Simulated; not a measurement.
Q: Each is relaxed and computed with plane-wave PAW r²SCAN. Which has the widest gap?
(A) YAl2Ge2, P-3m1 (Y on 1a, Al on 2d, Ge on 2d)
(B) K3V3O8, P-3m1 (Pearson symbol hP14)
(C) EuMg2Sb2, P-3m1 (Mg on 2d, Sb on 2d, Eu on 1a)
(D) AlCo2Si2, P-3m1 (Al on 1a, Co on 2d, Si on 2d)

A: B, K3V3O8, P-3m1 (Pearson symbol hP14). K3V3O8: gap 0.65 eV; YAl2Ge2: metal; AlCo2Si2: metal; EuMg2Sb2: metallic by a narrow margin in this ferromagnetic run without a U (the k-mesh alone shows a gap of 0.05 eV, which closes along the band path), whereas the real compound is an antiferromagnetic semiconductor. The 4f shell is in the valence, and the state reached may lie above the lowest one. Spin orders computed, not proven ground states: K3V3O8, P-3m1 (Pearson symbol hP14) ferromagnetic; EuMg2Sb2, P-3m1 (Mg on 2d, Sb on 2d, Eu on 1a) ferromagnetic. Standing as an ambient phase not checked: K3V3O8, P-3m1 (Pearson symbol hP14); YAl2Ge2, P-3m1 (Y on 1a, Al on 2d, Ge on 2d); AlCo2Si2, P-3m1 (Al on 1a, Co on 2d, Si on 2d); EuMg2Sb2, P-3m1 (Mg on 2d, Sb on 2d, Eu on 1a). All cells were relaxed under the symmetry of their starts (and spin orders); stability against distortions was not tested throughout. Rows with no word on spin ran without spin polarisation. No Hubbard U is applied. Scalar-relativistic: spin–orbit coupling is off unless named, which matters more the heavier the elements.

Potentials: the later of the program's two PAW sets.
